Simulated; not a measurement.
Problem. GePt in space group Pnma (No. 62; Ge on 4c, Pt on 4c) is relaxed with plane-wave PAW PBE. What lattice parameters of the conventional cell result?

Solution. a = 5.836 Å, b = 3.752 Å, c = 6.164 Å.

Problem. Give the free coordinates with the occupied sites.

Solution. In one choice of origin and axes:

| atom | site | symmetry | x | y | z |
|---|---|---|---|---|---|
| Ge | 4c | .m. | 0.1865 | 0.2500 | 0.4117 |
| Pt | 4c | .m. | 0.0017 | 0.7500 | 0.1924 |

Problem. Is it a metal or does it have a gap at this level?

Solution. No gap at this level.

Symmetry was held in the PBE relaxation. The run is not spin-polarised. Scalar-relativistic: spin–orbit coupling is off unless named, which matters more the heavier the elements.

Potentials: the later of the program's two PAW sets.
